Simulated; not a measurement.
A starting guess for MgS:

```
CELL_PARAMETERS angstrom
      6.67060     0.00000     0.00000
      0.00000     6.67060     0.00000
      0.00000     0.00000     3.88660
ATOMIC_POSITIONS crystal
  Mg 0.32642 0.67358 0.00000
  Mg 0.67358 0.32642 0.00000
  Mg 0.82642 0.82642 0.50000
  Mg 0.17358 0.17358 0.50000
  S  0.31136 0.31136 0.00000
  S  0.68864 0.68864 0.00000
  S  0.18864 0.81136 0.50000
  S  0.81136 0.18864 0.50000
```

### Question
What pressure and largest force component does PBEsol in a plane-wave PAW code find here?

### Answer
5.7 GPa and 0.15 eV/Å.

### Question
Cell and atoms are relaxed under the start's symmetry. What changes?

### Answer
The volume grows by 8.8 % and the energy changes by -35 meV/atom; space group P4_2/mnm. Structure at the end of this first relaxation, on a coarse k-mesh:
```
CELL_PARAMETERS angstrom
      6.80399     0.00000     0.00000
      0.00000     6.80399     0.00000
      0.00000     0.00000     4.06581
ATOMIC_POSITIONS crystal
  Mg 0.32636 0.67364 0.00000
  Mg 0.67364 0.32636 0.00000
  Mg 0.82636 0.82636 0.50000
  Mg 0.17364 0.17364 0.50000
  S  0.31155 0.31155 0.00000
  S  0.68845 0.68845 0.00000
  S  0.18845 0.81155 0.50000
  S  0.81155 0.18845 0.50000
```

The start of the workflow was typed in or built on a structure type; neither database checked (COD, Materials Project) lists it. COD files the formula under space group No. 225. Its standing as an ambient phase is unchecked. The PBEsol relaxation kept the symmetry of its start; whether a distortion lowers the energy is not shown.

Potentials: the earlier of the program's two PAW sets. The files were generated under PBE; for other functionals the program regenerates the frozen cores, and for LDA and PBEsol the local potential too.
